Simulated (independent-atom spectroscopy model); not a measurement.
Electron backscattering and penetration of EuIn₂Ni₉

Material: EuIn₂Ni₉, density 8.946 g/cm³ (from a DFT-relaxed cell). Monte Carlo simulation with 6000 electron tracks, free-atom Dirac elastic cross sections and the Joy-Luo stopping power; no straggling, secondaries or channelling.

Beam tilt 0° from the normal.

| beam (keV) | backscatter coefficient | mean exit energy / beam energy | depth holding 99 % of tracks (nm) | median deposition depth (nm) | radius holding 90 % of exits (nm) |
| --- | --- | --- | --- | --- | --- |
| 3 | 0.34 | 0.69 | 54 | 16 | 27 |
| 15 | 0.34 | 0.71 | 650 | 190 | 340 |
| 50 | 0.35 | 0.71 | 4600 | 1400 | 2600 |

Run: 2.1 s of CPU time on 1 thread of Intel(R) Xeon(R) Processor @ 2.60GHz (shared host), peak memory 0.87 GiB.
